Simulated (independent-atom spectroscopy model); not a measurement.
**Electron backscattering and penetration of Ce₂Ge₂IrRh**

Material: Ce₂Ge₂IrRh, density 10.077 g/cm³ (from a DFT-relaxed cell). Monte Carlo simulation with 6000 electron tracks, free-atom Dirac elastic cross sections and the Joy-Luo stopping power; no straggling, secondaries or channelling.

Beam tilt 60° from the normal.

| beam (keV) | backscatter coefficient | mean exit energy / beam energy | depth holding 99 % of tracks (nm) | median deposition depth (nm) | radius holding 90 % of exits (nm) |
| --- | --- | --- | --- | --- | --- |
| 2 | 0.56 | 0.74 | 29 | 6.1 | 16 |
| 10 | 0.58 | 0.81 | 290 | 73 | 160 |
| 25 | 0.60 | 0.82 | 1200 | 330 | 700 |

Run: 0.88 s of CPU time on 1 thread of Intel(R) Xeon(R) Processor @ 2.60GHz (shared host), peak memory 0.87 GiB.
